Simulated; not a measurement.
**Property card for CaSi2**

CaSi₂:
```
CELL_PARAMETERS angstrom
      3.89139     0.00000     0.00000
     -1.94569     3.37004     0.00000
      0.00000     0.00000     4.93946
ATOMIC_POSITIONS crystal
  Ca 0.00000 0.00000 0.00000
  Si 0.33333 0.66667 0.41334
  Si 0.66667 0.33333 0.58666
```

Space group P-3m1 (No. 164); conventional cell a = 3.891 Å, b = 3.891 Å, c = 4.939 Å, α = 90.00°, β = 90.00°, γ = 120.00°.

Method: PBE (plane waves, PAW). Geometry: relaxed at this level of theory. Other levels are named where they apply.

Cell and energy:

```
Quantity                                                      Result
-----------------------------------------------------  -------------
Volume per atom                                             21.59 Å³
Density                                                   2.47 g/cm³
Formation energy from the elements (no fitted shifts)  -367 meV/atom
```

Electronic structure:

```
Property                                                                     Value
------------------------------------  --------------------------------------------
Electronic character                                             metallic (no gap)
Density of states at the Fermi level  0.18 states/eV per atom (mean over ±0.08 eV)
```

Mechanics:

```
Property                              Result
----------------------------------  --------
Bulk modulus (Birch–Murnaghan fit)  56.3 GPa
Pressure derivative B′                   2.9
```

The workflow started from an entry of the Crystallography Open Database (COD). Its standing as an ambient phase is unchecked. The PBE relaxation kept the symmetry of its start; its stability against distortions is not shown here. The references are the lowest solids computed at this level, not always the standard phases.

Potentials: the later of the program's two PAW sets.
